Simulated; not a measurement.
A run. Input:

Input:
```yaml
crystal:
  lattice:
    - [2.7521265787, 0.0, 0.0]
    - [-1.3760632894, 2.3834115316, 0.0]
    - [0.0, 0.0, 8.8716355292]
  atoms:
    - { symbol: Re, position: [0.0, 0.0, 0.0] }
    - { symbol: Re, position: [0.0, 0.0, 0.5] }
    - { symbol: Re, position: [0.3333333333, 0.6666666667, 0.25] }
    - { symbol: Re, position: [0.6666666667, 0.3333333333, 0.75] }
kpoints:
  mp_grid: { grid: [17, 17, 5] }
basis: { xc_grid: 2 }
hamiltonian:
  xc: pbesol
  pseudopotentials: { paw: { folder: ./paw }, kind: paw }
scf:
  occupations: { method: gaussian, width: 0.1 }
relax:
  f_tol: 0.01
  max_steps: 60
  cell: { stress_tol: 0.015 }
output: { eigenvalues: true }
```

Output (shortened):

```
Pseudopotential: Re, paw, valence charge 15
Functional definition: PBEsol
Crystal: 4 atoms, lattice volume = 58.193 Å³
Basis set: ecut = 420 eV, 1151 PW (Γ), exchange–correlation on 40×40×120 points (8 copies of the dense FFT grid, shifted against one another)
Bands: 36, of which v1, the nominal top of the filled ones, is band 30 counted from 1 (29 counted from 0)
Symmetry: 24 space group operations
Space group: P63/mmc (ITA 194), of the structure as read, at distance tolerance 3.9e-5 Å
k-points: 99 of 1445
SCF iter   1: F=—  HF=-42954.367129 eV  |F-HF|=—  |Δ(HF+E_count)|=         —  Δρ=6.29e-2  dr2=2.11e0  ethr=3.10e-3  ⟨swp⟩=4.9  Hψ=11659  notcnv=0
preconditioner: auto → Kerker (q_TF=auto, 2.742 Å⁻¹)
SCF iter   2: F=—  HF=-42953.770165 eV  |F-HF|=—  |Δ(HF+E_count)|=   5.97e-1  Δρ=3.56e-2  dr2=6.47e-1  ethr=3.10e-3  ⟨swp⟩=2.5  Hψ=5523  notcnv=0  defer=111
SCF iter   3: F=—  HF=-42953.520795 eV  |F-HF|=—  |Δ(HF+E_count)|=   2.49e-1  Δρ=3.34e-3  dr2=2.52e-3  ethr=1.08e-3  ⟨swp⟩=3.0  Hψ=6774  notcnv=0  defer=111
SCF iter   4: F=—  HF=-42953.521326 eV  |F-HF|=—  |Δ(HF+E_count)|=   5.30e-4  Δρ=4.19e-4  dr2=7.43e-5  ethr=4.20e-6  ⟨swp⟩=2.0  Hψ=6374  notcnv=0  defer=108
SCF iter   5: F=—  HF=-42953.521313 eV  |F-HF|=—  |Δ(HF+E_count)|=   1.27e-5  Δρ=6.97e-5  dr2=1.86e-6  ethr=1.24e-7  ⟨swp⟩=2.0  Hψ=4871  notcnv=0  defer=108
SCF iter   6: F=-42953.521313 eV  HF=-42953.521313 eV  |F-HF|=2.73e-8  |Δ(HF+E_count)|=   1.51e-7  Δρ=9.69e-6  dr2=4.84e-8  ethr=1.67e-10  ⟨swp⟩=7.9  Hψ=15094  notcnv=0
SCF 1 converged in 6 iterations: F = -42953.521313 eV  dr2 = 4.84e-8
relax step   1: F+E_penalty+E_count = -42953.52131287 eV  Δ(F+E_penalty+E_count) = +0.000e0 eV  max|allowed force component| = 2.313e-17 eV/Å  Δτ_max = 0.0000 Å  P = -0.099 GPa  Ω = 58.193 Å³  (6 SCF iters, dr2 threshold 1.00e-7 eV, accepted)
Crystal: 4 atoms, lattice volume = 58.136 Å³
iter 1 solved again at ethr=3.76e-8 eV; its pass at ethr=3.10e-3 eV (dr2=2.26e-5 eV) is discarded
SCF iter   1: F=—  HF=-42953.521270 eV  |F-HF|=—  |Δ(HF+E_count)|=         —  Δρ=3.02e-4  dr2=4.06e-5  ethr=3.76e-8  ⟨swp⟩=3.0  Hψ=17296  notcnv=0
preconditioner: auto → Kerker (q_TF=auto, 2.743 Å⁻¹)
SCF iter   2: F=—  HF=-42953.521258 eV  |F-HF|=—  |Δ(HF+E_count)|=   1.18e-5  Δρ=1.69e-4  dr2=1.36e-5  ethr=3.76e-8  ⟨swp⟩=1.2  Hψ=3666  notcnv=0
iter 3 did not close the SCF: its close was put off for the readings that it lacked (scf_convergence_deferred on its scf_iter line)
SCF iter   3: F=-42953.521253 eV  HF=-42953.521253 eV  |F-HF|=3.30e-8  |Δ(HF+E_count)|=   5.22e-6  Δρ=1.96e-5  dr2=1.13e-7  ethr=2.27e-8  ⟨swp⟩=2.1  Hψ=4938  notcnv=0
iter 4 did not close the SCF: its close was put off for the readings that it lacked (scf_convergence_deferred on its scf_iter line)
SCF iter   4: F=-42953.521253 eV  HF=-42953.521253 eV  |F-HF|=2.91e-11  |Δ(HF+E_count)|=   2.28e-8  Δρ=1.93e-6  dr2=7.92e-10  ethr=1.88e-10  ⟨swp⟩=2.4  Hψ=6123  notcnv=0
iter 5 did not close the SCF: its close was put off for the readings that it lacked (scf_convergence_deferred on its scf_iter line)
SCF iter   5: F=-42953.521253 eV  HF=-42953.521253 eV  |F-HF|=0.00e0  |Δ(HF+E_count)|=  9.46e-11  Δρ=3.26e-7  dr2=2.49e-11  ethr=1.32e-12  ⟨swp⟩=1.6  Hψ=4571  notcnv=0
SCF iter   6: F=-42953.521253 eV  HF=-42953.521253 eV  |F-HF|=1.46e-11  |Δ(HF+E_count)|=  1.46e-11  Δρ=4.12e-8  dr2=6.17e-13  ethr=1.00e-12  ⟨swp⟩=1.1  Hψ=7606  notcnv=0
SCF 2 converged in 6 iterations: F = -42953.521253 eV  dr2 = 6.17e-13
relax step   2: F+E_penalty+E_count = -42953.52125291 eV  Δ(F+E_penalty+E_count) = +5.996e-5 eV  max|allowed force component| = 1.850e-17 eV/Å  Δτ_max = 0.0000 Å  P = +0.281 GPa  Ω = 58.136 Å³  energy of the carried Pulay correction = +3.162e-5 eV  (6 SCF …
Crystal: 4 atoms, lattice volume = 58.178 Å³
iter 1 solved again at ethr=1.48e-8 eV; its pass at ethr=3.10e-3 eV (dr2=8.87e-6 eV) is discarded
SCF iter   1: F=—  HF=-42953.521366 eV  |F-HF|=—  |Δ(HF+E_count)|=         —  Δρ=1.90e-4  dr2=1.61e-5  ethr=1.48e-8  ⟨swp⟩=3.0  Hψ=17048  notcnv=0
preconditioner: auto → Kerker (q_TF=auto, 2.742 Å⁻¹)
SCF iter   2: F=—  HF=-42953.521359 eV  |F-HF|=—  |Δ(HF+E_count)|=   6.75e-6  Δρ=1.06e-4  dr2=5.37e-6  ethr=1.48e-8  ⟨swp⟩=1.3  Hψ=3703  notcnv=0
SCF iter   3: F=—  HF=-42953.521359 eV  |F-HF|=—  |Δ(HF+E_count)|=   4.79e-8  Δρ=1.23e-5  dr2=4.58e-8  ethr=8.95e-9  ⟨swp⟩=2.1  Hψ=4952  notcnv=0
SCF iter   4: F=—  HF=-42953.521359 eV  |F-HF|=—  |Δ(HF+E_count)|=   1.05e-8  Δρ=1.23e-6  dr2=3.26e-10  ethr=7.64e-11  ⟨swp⟩=2.4  Hψ=6026  notcnv=0
SCF iter   5: F=—  HF=-42953.521359 eV  |F-HF|=—  |Δ(HF+E_count)|=  2.91e-11  Δρ=2.06e-7  dr2=1.14e-11  ethr=1.00e-12  ⟨swp⟩=1.4  Hψ=4236  notcnv=0
SCF iter   6: F=-42953.521359 eV  HF=-42953.521359 eV  |F-HF|=7.28e-12  |Δ(HF+E_count)|=  7.28e-12  Δρ=2.74e-8  dr2=3.32e-13  ethr=1.00e-12  ⟨swp⟩=5.0  Hψ=13831  notcnv=0
SCF 3 converged in 6 iterations: F = -42953.521359 eV  dr2 = 3.32e-13
relax step   3: F+E_penalty+E_count = -42953.52135930 eV  Δ(F+E_penalty+E_count) = -4.644e-5 eV  max|allowed force component| = 2.197e-17 eV/Å  Δτ_max = 0.0000 Å  P = -0.001 GPa  Ω = 58.178 Å³  energy of the carried Pulay correction = +8.211e-6 eV  (6 SCF iters, accepted)
Crystal: 4 atoms, lattice volume = 58.178 Å³
iter 1 solved again at ethr=9.52e-9 eV; its pass at ethr=3.10e-3 eV (dr2=5.71e-6 eV) is discarded
SCF iter   1: F=—  HF=-42953.521353 eV  |F-HF|=—  |Δ(HF+E_count)|=         —  Δρ=1.46e-6  dr2=2.08e-10  ethr=9.52e-9  ⟨swp⟩=3.9  Hψ=22416  notcnv=0
preconditioner: auto → Kerker (q_TF=auto, 2.742 Å⁻¹)
SCF iter   2: F=—  HF=-42953.521351 eV  |F-HF|=—  |Δ(HF+E_count)|=   1.48e-6  Δρ=7.47e-7  dr2=5.57e-11  ethr=1.00e-12  ⟨swp⟩=3.0  Hψ=7529  notcnv=0
SCF iter   3: F=—  HF=-42953.521351 eV  |F-HF|=—  |Δ(HF+E_count)|=  1.46e-11  Δρ=2.96e-7  dr2=8.27e-12  ethr=1.00e-12  ⟨swp⟩=1.0  Hψ=3564  notcnv=0
iter 4 did not close the SCF: its close was put off for the readings that it lacked (scf_convergence_deferred on its scf_iter line)
SCF iter   4: F=-42953.521351 eV  HF=-42953.521351 eV  |F-HF|=1.46e-11  |Δ(HF+E_count)|=    0.00e0  Δρ=1.89e-8  dr2=8.14e-14  ethr=1.00e-12  ⟨swp⟩=1.0  Hψ=3564  notcnv=0
iter 5 did not close the SCF: its close was put off for the readings that it lacked (scf_convergence_deferred on its scf_iter line)
SCF iter   5: F=-42953.521351 eV  HF=-42953.521351 eV  |F-HF|=1.46e-11  |Δ(HF+E_count)|=  7.28e-12  Δρ=3.53e-9  dr2=7.85e-15  ethr=1.00e-12  ⟨swp⟩=1.0  Hψ=3564  notcnv=0
iter 6 did not close the SCF: its close was put off for the readings that it lacked (scf_convergence_deferred on its scf_iter line)
SCF iter   6: F=-42953.521351 eV  HF=-42953.521351 eV  |F-HF|=1.46e-11  |Δ(HF+E_count)|=  7.28e-12  Δρ=1.36e-9  dr2=1.00e-15  ethr=1.00e-12  ⟨swp⟩=1.0  Hψ=3564  notcnv=0
iter 7 did not close the SCF: its close was put off for the readings that it lacked (scf_convergence_deferred on its scf_iter line)
SCF iter   7: F=-42953.521351 eV  HF=-42953.521351 eV  |F-HF|=1.46e-11  |Δ(HF+E_count)|=  7.28e-12  Δρ=7.10e-10  dr2=3.01e-16  ethr=1.00e-12  ⟨swp⟩=1.0  Hψ=3564  notcnv=0
SCF iter   8: F=-42953.521351 eV  HF=-42953.521351 eV  |F-HF|=1.46e-11  |Δ(HF+E_count)|=  1.46e-11  Δρ=1.55e-10  dr2=1.25e-17  ethr=1.00e-12  ⟨swp⟩=1.2  Hψ=7576  notcnv=0
SCF 4 converged in 8 iterations: F = -42953.521351 eV  dr2 = 1.25e-17
relax step   4: F+E_penalty+E_count = -42953.52135120 eV  Δ(F+E_penalty+E_count) = +8.109e-6 eV  max|allowed force component| = 2.197e-17 eV/Å  Δτ_max = 0.0000 Å  P = -0.001 GPa  Ω = 58.178 Å³  stress off target by 2.48e-3 GPa  SCF on the basis re-selected at …
basis re-selected at this cell: Δ(F+E_penalty+E_count) = +8.109e-6 eV, ΔP = +0.000 GPa vs the last step
the relaxation is at rest under the 24 symmetry operations that the run kept from its start: a minimum is not shown …
SCF converged after 8 iterations
Stability not checked: this state was not tested for a lower state beside it, because too few of the mixer's solves of this state at the end of the SCF gave a …
Free energy (F): -42953.521351 eV
Harris-Foulkes:  -42953.521351 eV  (|F-HF|=1.46e-11)
Internal energy: -42953.509345 eV  (E = F + TS)
E sigma→0 (E₀):  -42953.515348 eV
Entropy (-TS):   -0.012006 eV (-3.001 meV/atom)
Fermi energy:    24.281044 eV
--- Per-component energies (eV) ---
  E_band       = -274.608025
  E_kinetic    = 2095.320152
  E_local      = -3058.026208  (includes V_loc(G=0)·N_el)
  E_nonlocal   = 330.519279
  E_hartree    = 1067.293741
  E_xc         = -1418.350039
  E_vxc        = -1161.850466  (∫ρ·V_xc dr)
  E_paw        = -34304.333110  (= ΣΔE_a)
  E_vpaw       = -615.158466  (= ΣTr[D̂ρ^β])
  E_aug_tail   = 0.000201  (compensation charges beyond the density's cutoff)
  E_ewald      = -7666.866668
  E_core_change = 0.933306  (= ΣΔE_core)
  E_smearing   = -0.012006  (= −TS)
  E_closure    = 0.000000  (closes the sum)
  Σ components = -42953.521351   (vs F -42953.521351, Δ=0.00e0)
  [band-id]    e_kinetic+e_local+e_nonlocal+2·e_hartree+e_vxc+e_vpaw+e_augmentation_tail = -274.608025   (vs E_band -274.608025, Δ=2.03e-7)
--- Forces (eV/Å), atoms counted from 1 ---
  atom   1  Re     0.00000000     0.00000000     0.00000000
  atom   2  Re     0.00000000     0.00000000     0.00000000
  atom   3  Re     0.00000000     0.00000000     0.00000000
  atom   4  Re     0.00000000     0.00000000     0.00000000
  max |Σ_I F_I| component: 4.63e-18 eV/Å
--- Stress (GPa, compression-positive) ---
       -0.002483       0.000000       0.000000
        0.000000      -0.002483       0.000000
        0.000000       0.000000       0.000702
  P = ⅓ Tr σ = -0.0014 GPa (-0.014 kbar)
--- Band table (eV; the first three rows and the last of 99) ---
  k-point 0: bands = ["-55.6036", "-55.5567", "-55.5134", "-55.4658", "-18.1134", "-17.5280", "-17.4286", "-16.9980", "-16.9980", "-16.9068", "-16.9068", "-16.9065", "-16.9065", "-16.8139", "-16.8139", "-16.7968", "14.2211", "16.5784", "16.6462", "17.4787", …
  k-point 1: bands = ["-55.6006", "-55.5646", "-55.5054", "-55.4689", "-18.0834", "-17.6845", "-17.2677", "-16.9936", "-16.9936", "-16.9350", "-16.9350", "-16.8781", "-16.8781", "-16.8312", "-16.8184", "-16.8184", "14.3441", "15.9326", "17.1337", "17.4859", …
  k-point 2: bands = ["-55.5920", "-55.5790", "-55.4908", "-55.4777", "-17.9961", "-17.8587", "-17.0819", "-16.9807", "-16.9807", "-16.9605", "-16.9605", "-16.9302", "-16.8523", "-16.8523", "-16.8317", "-16.8317", "14.7014", "15.2553", "17.4047", "17.4852", …
  k-point 98: bands = ["-55.4696", "-55.4694", "-55.4251", "-55.4250", "-17.8209", "-17.8145", "-17.7598", "-17.7031", "-17.5875", "-17.5652", "-17.5035", "-17.4608", "-17.1810", "-17.1636", "-17.1219", "-17.0645", "19.0995", "19.1128", "19.6866", "19.7879", …
--- Relaxed structure (3 steps of the walk, 2 accepted, 1 SCFs on fresh bases) ---
  F+E_penalty+E_count = -42953.52135120 eV   max|allowed force component| = 2.197e-17 eV/Å   (the final SCF, on the basis selected at the relaxed cell)
  cell:  # Å, volume = 58.1784 Å³
    - [2.751232477046169, 2.8858143884599654e-11, 0.0]
    - [-1.3756162385480764, 2.382637216824341, 0.0]
    - [0.0, 0.0, 8.875160020331402]
  atoms:
    - { symbol: Re, position: [0.0, 0.0, 0.0] }
    - { symbol: Re, position: [0.0, 0.0, 0.5] }
    - { symbol: Re, position: [0.33333333333333326, 0.6666666666666666, 0.25] }
    - { symbol: Re, position: [0.6666666666666667, 0.3333333333333333, 0.7500000000000001] }
```

Cost: about 30 core-seconds (a rough figure) on shared cores.

Space group P6_3/mmc (dhcp (α-La type)). The first step of the workflow began from a Materials Project structure, measured or hypothetical. Its sites differ from those of the usual phase in this space group: another stacking or structure type. Symmetry was held in the PBEsol relaxation; whether a distortion lowers the energy is not shown. The run is not spin-polarised. Scalar-relativistic: spin–orbit coupling is off unless named, which matters more the heavier the elements.

Potentials: the earlier of the program's two PAW sets. The files were generated under PBE; for other functionals the program regenerates the frozen cores, and for LDA and PBEsol the local potential too.

The program is a plane-wave DFT code.
